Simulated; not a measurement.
One crystal and one scan (energy over volume and axial ratio) at two levels, PBE (plane waves to 420 eV, PAW, scalar-relativistic) and PBEsol (plane waves to 420 eV, PAW, scalar-relativistic), each from its own relaxed cell, both on a 13×13×13 k mesh. The cell shown is that of PBE.

hypothetical Au (diamond)

```
CELL_PARAMETERS angstrom
      0.00000     3.08086     3.08086
      3.08086     0.00000     3.08086
      3.08086     3.08086     0.00000
ATOMIC_POSITIONS crystal
  Au 0.75000 0.75000 0.75000
  Au 0.50000 0.50000 0.50000
```

Two coordinates are scanned: the volume, and the ratio of the stretch along z (the conventional c axis) to the stretch across it. Atoms keep their fractional coordinates.

E stands for the smeared free energy. Au was placed on the diamond prototype; in this space group it isn't among the measured cells at hand, so it is a hypothetical phase, unless it forms under other conditions; the measured ambient cells at hand have space group No. 225. Au was relaxed with its symmetry unable to fall. Spin-orbit coupling is left out, though Au is heavy. With partly filled bands, the response to shear is sensitive to the k mesh, so small differences along c/a are uncertain. Percentages come from the unrounded values. Both scans cover V/V₀ from 0.920 to 1.080 and (c/a)/(c/a)₀ from 0.960 to 1.040.

| quantity | PBE | PBEsol | PBE − PBEsol |
|---|---|---|---|
| Lattice constant a (Å) | 6.162 | 6.025 | +0.137 (+2.3 %) |
| Shear modulus C′ = (C11 − C12)/2 (fit, atoms clamped) (GPa) | -3.6 | -6.3 | +2.7 |

PBE gives the higher value for: lattice constant a; shear modulus C′ (less negative). A negative C′ means that the cubic cell is unstable against tetragonal shear: at both levels it is held only by its symmetry.

(A scan under strain: stresses follow from slopes of the energy per volume, elastic moduli from its curvatures.)
